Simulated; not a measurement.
Ca (bcc (W type)), relaxed and computed with several functionals (plane waves, PAW).

| functional | a (Å) |
|---|---|
| LDA | 4.217 |
| r²SCAN+D4 | 4.408 |
| PBEsol | [?] |
| r²SCAN | 4.425 |

### Question
Fill in the missing entries.

### Answer

- PBEsol, a (Å): 4.322

Not the usual ambient phase: Ca, bcc (W type). All cells were relaxed under the symmetry of their starts (and spin orders); stability against distortions was not tested throughout.

Potentials: the later of the program's two PAW sets.

The program is a plane-wave DFT code.
